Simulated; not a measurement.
MgO (rock salt, Fm-3m) at seven volumes, PBEsol in a plane-wave PAW code, scaled uniformly. One row is withheld.

```csv
V (Å³/atom),P (GPa),gap on the k-mesh (eV)
8.518,18.02,5.58
8.799,11.06,5.24
9.079,5.10,4.92
9.360,-0.01,4.62
9.641,?,?
9.922,-8.14,4.08
10.203,-11.37,3.84
```

Q: Fit the shown pressures and predict the withheld one.

A: P = (3/2)B₀(x^(7/2) − x^(5/2))[1 + (3/4)(B′ − 4)(x − 1)] with x = (V₀/V)^(2/3). Least squares on the six rows gives V₀ = 9.360 Å³/atom, B₀ = 157 GPa, B′ = 4.13. At V = 9.641, x = 0.9805 and P = -4.37 GPa. The run itself gave -4.38 GPa.

Q: Do the same for the gap.

A: A parabola in y = ln(V/V₀) gives E_g = 4.62 + (-9.6)y + (6)y² eV; at y = 0.0296 that is 4.34 eV. The run gave 4.34 eV.

The PBEsol relaxation started from a different, trigonal structure of MgO and ended in rock salt, with a volume change of -16 %. Phonons of the rock-salt cell on a q-mesh show no instability.

Potentials: the earlier of the program's two PAW sets. The files were generated under PBE; for other functionals the program regenerates the frozen cores, and for LDA and PBEsol the local potential too.
